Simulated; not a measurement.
Si₂Ru:
```cif
data_Ru2Si4
_chemical_formula_sum 'Ru2 Si4'
_space_group_name_H-M_alt 'P42/mnm'
_space_group_IT_number 136
_space_group_name_Hall '-P 4n 2n'
_cell_length_a 5.91261
_cell_length_b 5.91261
_cell_length_c 2.94453
_cell_angle_alpha 90.000
_cell_angle_beta 90.000
_cell_angle_gamma 90.000
loop_
_atom_site_label
_atom_site_type_symbol
_atom_site_symmetry_multiplicity
_atom_site_Wyckoff_symbol
_atom_site_fract_x
_atom_site_fract_y
_atom_site_fract_z
_atom_site_occupancy
Ru1 Ru 2 a 0.00000 0.00000 0.00000 1
Si1 Si 4 f 0.27930 0.27930 0.00000 1
```

Relaxed at zero pressure with DFT-PBEsol with PAW potentials.

Task: The volume is lowered by 6 % and shape and atoms relax at that volume. What pressure results, and how do the axes share the change?

Result: 10.6 GPa; a -1.9 %, b -1.9 %, c -2.4 %; the energy rises by 32 meV/atom.

Task: Give the new structure.

Result: 
Space group P4₂/mnm (No. 136); a = b = 5.8024 Å, c = 2.8740 Å, α = β = γ = 90.00°

```csv
atom,site,symmetry,x,y,z
Ru,2a,m.mm,0.0000,0.0000,0.0000
Si,4f,m.2m,0.2780,0.2780,0.0000
```

The phase is kept; no other phase was compared at this pressure.

Space group P4_2/mnm. The start of the workflow was typed in or built on a structure type; neither database checked (COD, Materials Project) lists it. Its standing as an ambient phase is unchecked. The PBEsol relaxation kept the symmetry of its start; its stability against distortions is not shown here. The run is not spin-polarised. The volume moved by 18 % from the start of the relaxation.

Potentials: the earlier of the program's two PAW sets. The files were generated under PBE; for other functionals the program regenerates the frozen cores, and for LDA and PBEsol the local potential too.
